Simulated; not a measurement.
A starting guess for K:

```
CELL_PARAMETERS angstrom
     -2.61500     2.61500     2.61500
      2.61500    -2.61500     2.61500
      2.61500     2.61500    -2.61500
ATOMIC_POSITIONS crystal
  K  0.00000 0.00000 0.00000
```

**Question.** What pressure does the unnamed program at the LDA level (PAW) find here?

**Answer.** -0.4 GPa.

**Question.** Cell and atoms are relaxed under the start's symmetry. What changes?

**Answer.** The volume shrinks by 10.2 % and the energy changes by -10 meV/atom; space group Im-3m. Structure at the end of this first relaxation, on a coarse k-mesh:
```
CELL_PARAMETERS angstrom
     -2.52296     2.52296     2.52296
      2.52296    -2.52296     2.52296
      2.52296     2.52296    -2.52296
ATOMIC_POSITIONS crystal
  K  0.00000 0.00000 0.00000
```

Symmetry was held in the LDA relaxation.

Potentials: the later of the program's two PAW sets.
